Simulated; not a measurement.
**How the vibrations of Al change with volume**

Computed with an electronic-structure code, DFT PBEsol, scalar-relativistic, plane waves, PAW. Settings: 420 eV plane-wave cutoff, Γ-centred 18×18×10 mesh, Fermi-Dirac smearing of 0.15 eV. No spin polarisation. Phonons by linear response, acoustic sum rule imposed.

The cell, relaxed at this level:
```xyz
2
Lattice="2.8403 0.0000 0.0000 -1.4202 2.4598 0.0000 0.0000 0.0000 4.6752" Properties=species:S:1:pos:R:3 pbc="T T T"
Al    1.4202    0.8199    3.5064
Al    0.0000    1.6399    1.1688
```

In a metal, frequencies depend on the k mesh and the smearing, soft modes most.

Cells at 0.98 and 1.02 times the equilibrium volume were relaxed in shape and atoms as far as symmetry leaves them free; γ = −d ln ν / d ln V, modes matched by rank.

Task: Give the optical frequencies at Γ (cm⁻¹) at the three volumes and the mode Grüneisen parameters.

Result:
| 0.98 V | V | 1.02 V | γ | degeneracy |
| --- | --- | --- | --- | --- |
| 151 | 145 | 139 | 2.05 | 2 |
| 325 | 312 | 300 | 2.01 | 1 |

Task: What pressures hold the two strained cells, and what bulk modulus follows?

Result: 1.66 GPa at 0.98 V and -1.49 GPa at 1.02 V, so B = −dP/d ln V ≈ 79 GPa.

This form isn't the element's structure at ambient conditions.

Cost: 6 runs of about 0.96 core-minutes in all, on Intel Xeon 6975P-C (Granite Rapids) (shared hosts).